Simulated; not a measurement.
Input:

TaRu:
```
CELL_PARAMETERS angstrom
      3.17326     0.00000     0.00000
      0.00000     3.17326     0.00000
      0.00000     0.00000     3.17326
ATOMIC_POSITIONS crystal
  Ta 0.50000 0.50000 0.50000
  Ru 0.00000 0.00000 0.00000
```

This is the PBE-relaxed structure.

Q: All from PBE in a plane-wave PAW code, unless another level is named. Predict the formation energy from the elements (no fitted shifts).

A: -0.27 eV/atom.

Q: Predict the density of states at the Fermi level.

A: 1.8 states/eV per atom (mean over ±0.08 eV).

Q: And the gap with spin–orbit coupling?

A: none (metallic).

Space group Pm-3m (CsCl type). The first step of the workflow began from a Materials Project structure, measured or hypothetical; the Crystallography Open Database files this formula in space group No. 221, but the cells were not matched. Its standing as an ambient phase is unchecked. The cell was relaxed with PBE under the symmetry of its start. At this level the phase is mechanically unstable. The run is not spin-polarised. The references are the lowest solids computed at this level, not always the standard phases. Scalar-relativistic: spin–orbit coupling is off unless named, which matters more the heavier the elements.

Potentials: the later of the program's two PAW sets.
